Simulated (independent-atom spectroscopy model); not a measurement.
Ion backscattering of Sc₂P₇Ru₁₂

Material: Sc₂P₇Ru₁₂, density 8.663 g/cm³ (from a DFT-relaxed cell). Simulated ion backscattering from a thin film (Rutherford cross sections with L'Ecuyer screening, mean atomic weights, no energy loss or resonances); ideal resolution, and atoms about as light as the ion give no peak.

Conditions: 0.2 MeV ¹H ions, scattering angle 150°.

| energy (keV) | assignment | relative intensity | kinematic factor | cross section (b/sr) |
| --- | --- | --- | --- | --- |
| 177.1 | P | 7.0 | 0.8857 | 8.28 |
| 184.0 | Sc | 3.9 | 0.9198 | 16.2 |
| 192.7 | Ru | 100.0 | 0.9635 | 69.3 |

Problem. How do the shares of the listed intensity compare with the atomic fractions?

Solution. Ru: 90.2 % of the intensity, 57.1 % of the atoms; P: 6.3 % of the intensity, 33.3 % of the atoms; Sc: 3.5 % of the intensity, 9.5 % of the atoms. The Rutherford cross section grows roughly as Z².
